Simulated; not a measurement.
**PaTe in the WC-type structure**

Computed with an electronic-structure code (plane waves, PAW, 420 eV cutoff): PBE, scalar-relativistic, collinear spin, 10×10×8 k-mesh, Gaussian smearing of 0.05 eV; PAW files: the program's generated set soft_2.

```xyz
2
Lattice="3.7973 0.0000 0.0000 -1.8986 3.2885 0.0000 0.0000 0.0000 4.5051" Properties=species:S:1:pos:R:3 pbc="T T T"
Pa    0.0000    0.0000    0.0000
Te    1.8986    1.0962    2.2526
```

This is a trial structure: such lanthanide and actinide compounds mostly take the rock-salt structure.

Magnetic state: ferromagnetic, site spin moments Pa 0.79 μB.

The run above is the reference. The same cell was run again with other input settings; several of them aren't fit for production, so the rows show the settings' effect and aren't properties of the material.

| keys changed | outcome | ΔE (meV/atom) | P (GPa) | gap on the mesh (eV) | cell moment (μB) | largest force component (eV/Å) | SCF iterations | rough core-seconds | new warnings |
| --- | --- | --- | --- | --- | --- | --- | --- | --- | --- |
| none (reference) | converged | 0.0 | 0.0 | metal | 1.08 | 0.000 | – | – | – |
| scf.occupations.width: 0.05 → null; scf.occupations.method: "gaussian" → "tetrahedron"; hamiltonian.pseudopotentials: {"kind": "nc"}; basis.ecutrho_ratio: 4 → 9 | converged | – | -9.1 | metal | 0.00 | 0.000 | 17 | 50 | band table not solved further; cutoff below recommended; seeded moment not kept; tetrahedron derivatives may miss energy slope |
| scf.occupations.width: 0.05 → null; scf.occupations.method: "gaussian" → "tetrahedron" | converged | 1.2 | 0.1 | metal | 1.09 | 0.000 | 17 | 30 | band table not solved further; tetrahedron derivatives may miss energy slope |
| crystal.symmetry: {"detect": false} | converged | 0.0 | 0.0 | metal | 1.08 | 0.000 | 10 | 120 | – |
| crystal.symmetry: {"detect": false}; scf.initial_density.chi_scale: 0.3 | converged | 0.0 | 0.0 | metal | 1.08 | 0.000 | 10 | 110 | – |

ΔE is the energy with the smearing extrapolated to zero. It is left out where the change alters the Hamiltonian or the spin treatment. The varied runs start from atomic densities (corrected by the program's trained start where that serves), with the default search for lower states unless a row changes it, while the reference went on from a saved state, so a magnet may end in another state whatever the setting.

Problem. What happens with these changes: scf.occupations.method: "gaussian" → "methfessel_paxton"; scf.occupations.width: 0.05 → 0.01; kpoints.mp_grid.grid: [10, 10, 8] → [7, 7, 5]?

Solution. outcome converged, ΔE (meV/atom) 3.9, P (GPa) -0.1, gap on the mesh (eV) metal, cell moment (μB) 0.97, largest force component (eV/Å) 0.000, SCF iterations 13, rough core-seconds 10.

Other pseudopotential files need their own cutoff; where it is too low, pressure and moments show the cutoff and not the files.

2 further runs (cut off, refused for memory, with changed atoms or starts, or in doubt) are left out.

Of the reference: Scalar-relativistic only: spin–orbit splittings of the heavy atoms' levels are missing. The run wasn't fully tested for a lower electronic state. Site moments are of spin, integrated over atomic spheres.

Hardware for the timed runs behind this: 2 threads of Arm Neoverse V2. The hosts were shared, and the program was a development build.
